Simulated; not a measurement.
NiO, one geometry under several settings

The cell: NiO in a typed cell, space group R3m, 4 atoms, 9.06 Å³ an atom.

```xyz
4
Lattice="4.1700 2.0850 2.0850 2.0850 4.1700 2.0850 2.0850 2.0850 4.1700" Properties=species:S:1:pos:R:3 pbc="T T T"
Ni   -0.0055   -0.0055   -0.0055
Ni    4.1645    4.1645    4.1645
O     2.1052    2.1052    2.1052
O     6.2752    6.2752    6.2752
```

DFT with all electrons, full-potential LAPW; PBE, scalar-relativistic, point nuclei, basis target 0.25 meV an atom. Sampling: 4×4×4 Γ-centred k-points, fixed occupations. Collinear spin, started from 2, -2, 0, 0 μB on the atoms as listed. With so few k-points the values aren't converged over the zone. A lower state of the open shells, or another order of moments, may exist. Atoms are numbered as listed.

(1) Predict forces, stress and pressure. Where do the moments end?

(2) Against the first run, what changes with Dirac core shells (Ni 2p) and a basis target of 0.025 meV?

Results:

(1) 
Forces in eV/Å:
```
Ni1  0.113  0.113  0.113
Ni2  0.113  0.113  0.113
O3  -0.113 -0.113 -0.113
O4  -0.113 -0.113 -0.113
```

Stress tensor (GPa, compression positive), pressure 3.90 GPa:
```
 3.90 -0.37 -0.37
-0.37  3.90 -0.37
-0.37 -0.37  3.90
```

Absolute spin moment 3.10 μB a cell, net 0.00; in the spheres Ni1 1.41, Ni2 -1.41.

(2) The pressure stays at 3.90 GPa, and the forces stay within 0.001 eV/Å. Absolute spin moment 3.10 μB a cell, net 0.00; in the spheres Ni1 1.41, Ni2 -1.41.

Timing: of two timed runs behind this (PBE single point; inputs of 4 atoms), the shorter took 45 s of wall time and the longer 2.3 min, on one thread (processor not recorded). Launch command: `dft run in.yaml --backend cpu --pin off --plain --threads 1 --events-out e.ndjson --runs-dir o`. The hosts were shared, so the times are rough. The program was a development build.
